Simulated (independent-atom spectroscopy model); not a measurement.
Simulated ion backscattering from a thin film (Rutherford cross sections with L'Ecuyer screening, mean atomic weights, no energy loss or resonances); ideal resolution, and atoms about as light as the ion give no peak. Conditions: 2 MeV ⁷Li ions, scattering angle 120°.

Question: Which composition gives this spectrum?

| energy (keV) | relative intensity |
| --- | --- |
| 1623 | 48.5 |
| 1827 | 100.0 |

In this model the signal per atom, relative to the largest, is 0.242 for the peak at 1623, 1.00 for the peak at 1827.

A. Th₂Ru
B. ThRu
C. ThRu₂
D. Th₇Ru₃

Answer: C. Assignments: 1623 Ru, 1827 Th. Intensity over signal per atom gives Ru 48.5/0.242 ≈ 200, Th 100.0/1.00 ≈ 100, in the ratio 2 : 1.
